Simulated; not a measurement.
FeO (rock salt, ferromagnetic, with a very slight rhombohedral distortion, R-3m, at some volumes) at seven volumes, DFT-PBEsol with PAW potentials, shape and atoms relaxed at each. One row is withheld.

```json
[
 {"V (Å³/atom)": "8.704", "P (GPa)": "21.44"},
 {"V (Å³/atom)": "8.991", "P (GPa)": "14.30"},
 {"V (Å³/atom)": "9.278", "P (GPa)": "6.84"},
 {"V (Å³/atom)": "9.565", "P (GPa)": "0.00"},
 {"V (Å³/atom)": "9.852", "P (GPa)": "-5.79"},
 {"V (Å³/atom)": "10.139", "P (GPa)": "?"},
 {"V (Å³/atom)": "10.426", "P (GPa)": "-14.80"}
]
```

Q: Fit the shown pressures and predict the withheld one.

A: P = (3/2)B₀(x^(7/2) − x^(5/2))[1 + (3/4)(B′ − 4)(x − 1)] with x = (V₀/V)^(2/3). Least squares on the six rows gives V₀ = 9.578 Å³/atom, B₀ = 200 GPa, B′ = 2.79. At V = 10.139, x = 0.9628 and P = -10.50 GPa. The run itself gave -10.70 GPa.

The cell was relaxed with PBEsol under the symmetry of its start. The final state is ferromagnetic, chosen from 4 collinear starts compared on coarse meshes (ties went to the first, and starts can fall back to one state), not a proven ground state. Textbook magnetic order: antiferromagnetic. No Hubbard U is applied.

Potentials: the later of the program's two PAW sets.
